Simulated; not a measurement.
Au (hcp, Mg type)

```
Au
1.0
    2.83698     0.00000     0.00000
   -1.41849     2.45690     0.00000
    0.00000     0.00000     9.52395
Au
4
Direct
  0.33333   0.66667   0.12500
  0.33333   0.66667   0.62500
  0.66667   0.33333   0.37500
  0.66667   0.33333   0.87500
```

A phonon eigenvector at A = (0.0, 0.0, 0.5) is frozen into this cell: atom i moves by Q times the vector below, so Q is the largest atomic displacement, in Å. The cell is held. It is one choice among 4 degenerate patterns. (q is in reciprocal vectors of the primitive cell; the cell shown is doubled to hold the pattern.)

| atom | x | y | z |
|---|---|---|---|
| Au3 | 0.000 | 1.000 | 0.000 |
| Au4 | 0.000 | -1.000 | 0.000 |

Atoms not listed stay in place.

Calculation: LDA (plane waves to 420 eV, PAW, scalar-relativistic). k mesh 19×19×5 (Γ-centred), Fermi-Dirac smearing 0.05 eV. The energy includes the smearing's −TS. With partly filled bands, energies and forces of such displacements shift with the k mesh and the smearing. Au was relaxed with its symmetry unable to fall. Spin-orbit coupling is left out, though Au is heavy. The relaxation of Au began in Cmcm and ended in this group. This is one of several known forms of Au; the measured ambient cells at hand have space group No. 225. The zero of ΔE is the undisplaced structure. The last digit holds for this mesh only.

```
Q (Å)    ΔE (meV/cell)
-------  -------------
-0.1000           6.87
-0.0833           4.77
-0.0667           3.05
-0.0500           1.72
-0.0333       withheld
-0.0167           0.19
0.0000            0.00
0.0167            0.19
0.0333        withheld
0.0500            1.72
0.0667            3.05
0.0833            4.77
0.1000            6.87
```

Question: Fit an even polynomial form (powers 2, 4) to the given rows and predict ΔE at Q = 0.0333.

Answer: Least squares on the 11 given rows: ΔE = (686.5)·Q² + (54.70)·Q⁴, in meV/cell with Q in Å; root-mean-square residual 0.003 meV/cell. At 0.0333 the fit gives 0.76 meV/cell; the calculation gives 0.76 meV/cell, the same to the digits shown. The quadratic term alone would give 0.76 meV/cell. Over this range the quartic term is no larger than about the rounding of the rows, so its coefficient is not resolved: the well is harmonic to the digits shown.

(A displaced cell: forces are minus the slopes of the energy, force constants its curvatures, and phonons follow from these.)
